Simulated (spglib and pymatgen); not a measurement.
```cif
data_BiBrTe
_chemical_formula_sum 'Bi1 Te1 Br1'
_space_group_name_H-M_alt 'P3m1'
_space_group_IT_number 156
_space_group_name_Hall 'P 3 -2"'
_cell_length_a 4.30963
_cell_length_b 4.30963
_cell_length_c 6.80777
_cell_angle_alpha 90.000
_cell_angle_beta 90.000
_cell_angle_gamma 120.000
loop_
_atom_site_label
_atom_site_type_symbol
_atom_site_symmetry_multiplicity
_atom_site_Wyckoff_symbol
_atom_site_fract_x
_atom_site_fract_y
_atom_site_fract_z
_atom_site_occupancy
Bi1 Bi 1 a 0.00000 0.00000 0.00615 1
Te1 Te 1 b 0.33333 0.66667 0.26093 1
Br1 Br 1 c 0.66667 0.33333 0.73292 1
```

Compute the powder pattern for neutron radiation (λ = 1.5401 Å).

Simulated powder pattern, neutron, λ = 1.5401 Å (kinematic, ideal powder, no thermal factors, coherent scattering alone; the 30 strongest lines at most, above 1 %, up to 2θ = 90°):

```csv
2θ (°),I/Imax (%),hkl
12.99,19,(0001)
23.81,1.8,(1 0 -1 0)
26.15,1.5,(0002)
27.22,100,(0 1 -1 1)+(1 0 -1 1)
35.66,66,(1 0 -1 2)+(0 1 -1 2)
39.67,5.9,(0003)
41.88,50,(1 1 -2 0)
44.03,11,(1 1 -2 1)
46.80,29,(1 0 -1 3)+(0 1 -1 3)
50.04,2.8,(1 1 -2 2)
50.66,33,(2 0 -2 1)+(0 2 -2 1)
53.80,9.9,(0004)
56.15,30,(0 2 -2 2)+(2 0 -2 2)
59.05,18,(1 1 -2 3)
59.64,3.1,(0 1 -1 4)+(1 0 -1 4)
64.59,17,(0 2 -2 3)+(2 0 -2 3)
67.76,42,(1 2 -3 1)+(2 1 -3 1)
70.42,40,(1 1 -2 4)
72.44,42,(2 1 -3 2)+(1 2 -3 2)
74.03,21,(0 1 -1 5)+(1 0 -1 5)
75.52,2.3,(2 0 -2 4)+(0 2 -2 4)
76.48,20,(3 0 -3 0)
77.99,4.8,(3 0 -3 1)+(0 3 -3 1)
80.00,27,(2 1 -3 3)+(1 2 -3 3)
82.45,1.4,(3 0 -3 2)+(0 3 -3 2)
88.87,17,(2 0 -2 5)+(0 2 -2 5)
89.80,11,(3 0 -3 3)+(0 3 -3 3)
```

Coordinates from mp-33723 of the Materials Project (computed, not measured). Worked out with spglib and pymatgen to 0.01 Å.
